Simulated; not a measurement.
ScRh3N (anti-perovskite, Pm-3m) at seven volumes, the unnamed program at the r²SCAN level (PAW), scaled uniformly. One row is withheld.

```json
[
 {"V (Å³/atom)": "12.330", "P (GPa)": "26.05"},
 {"V (Å³/atom)": "12.736", "P (GPa)": "15.85"},
 {"V (Å³/atom)": "13.143", "P (GPa)": "7.25"},
 {"V (Å³/atom)": "13.549", "P (GPa)": "0.01"},
 {"V (Å³/atom)": "13.955", "P (GPa)": "-6.10"},
 {"V (Å³/atom)": "14.362", "P (GPa)": "?"},
 {"V (Å³/atom)": "14.768", "P (GPa)": "-15.57"}
]
```

Task: Fit the shown pressures and predict the withheld one.

Result: Third-order Birch–Murnaghan: P = (3/2)B₀(x^(7/2) − x^(5/2))[1 + (3/4)(B′ − 4)(x − 1)] with x = (V₀/V)^(2/3). Least squares on the six rows gives V₀ = 13.550 Å³/atom, B₀ = 221.3 GPa, B′ = 4.69. At V = 14.362, x = 0.9619 and P = -11.24 GPa. The run itself gave -11.24 GPa.

The start of the workflow was typed in or built on a structure type; neither database checked (COD, Materials Project) lists it. Its standing as an ambient phase is unchecked. The cell was relaxed with r²SCAN under the symmetry of its start; its stability against distortions is not shown here. Spin order of the final state: ferromagnetic, the only order run, not a proven ground state. Other orbital occupations within this spin state were not tried. No Hubbard U is applied.

Potentials: the earlier of the program's two PAW sets. The files were generated under PBE; for other functionals the program regenerates the frozen cores, and for LDA and PBEsol the local potential too.
